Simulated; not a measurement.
## ThB (CrB-type start) from one functional to the next

The compound was started in one structure type and brought to zero pressure at each level (plane-wave PAW code unnamed, Gaussian smearing of 0.05 eV, scalar-relativistic unless SOC, spin–orbit coupling, is named).

The structure was built from a prototype; whether the compound forms in it isn't claimed.

The cell at LDA (neighbours within 15 % of each site's shortest distance, so a longer bond may be listed from one end only): It takes space group Cmcm (No. 63, orthorhombic). Conventional cell: a = 3.648 Å, b = 13.140 Å, c = 3.199 Å, α = 90.00°, β = 90.00°, γ = 90.00°. Around Th (site symmetry m2m) lie 6 B at 2.69 to 2.75 Å. B (site symmetry m2m) has 2 B at 1.74 Å as nearest neighbours.

```tsv
level	cutoff (eV)	k-mesh	final group	a (Å)	b (Å)	c (Å)	V (Å³/atom)	gap (eV)	B0 (GPa)	E_f (eV/atom)
LDA	420	10×10×10	Cmcm	3.648	13.140	3.199	19.17	metal	–	-0.27
PBEsol	420	10×10×10	Cmcm	3.661	13.240	3.232	19.58	metal	59	-0.29
PBE	420	10×10×10	Cmcm	3.695	13.519	3.262	20.37	metal	59	-0.29
```

Volumes against PBE: LDA −5.9 %, PBEsol −3.9 %. LDA < PBEsol < PBE is the usual order of volumes: a stronger gradient correction lowers the energy of inhomogeneous, expanded densities and so lengthens the bonds (here 2.0 % in length from LDA to PBE, a third of the change in volume). The functionals agree on the formation energy within the error of about 0.01 to 0.02 eV/atom.

Spin–orbit coupling is left out, which matters for the heaviest elements here. The PAW datasets were made for PBE. E_f is the formation energy from the elements run alike, at 0 K, without zero-point energy; it is good to about 0.01 eV/atom as a calculation.

All runs used the PAW datasets of the set soft_2.

Wall time of the runs with 4 atoms in the input, where recorded: PBEsol single point, 12 s on 4 threads; PBEsol fixed-volume relaxation (3 runs), 23 to 25 s each on 4 threads; LDA single point, 37 s on 4 threads; PBE fixed-volume relaxation (7 runs), 65 s to 1.7 min each on 2 threads; PBE single point, 84 s on 2 threads. The processor wasn't recorded. Each time covers all that its run computed. The program was a development build.
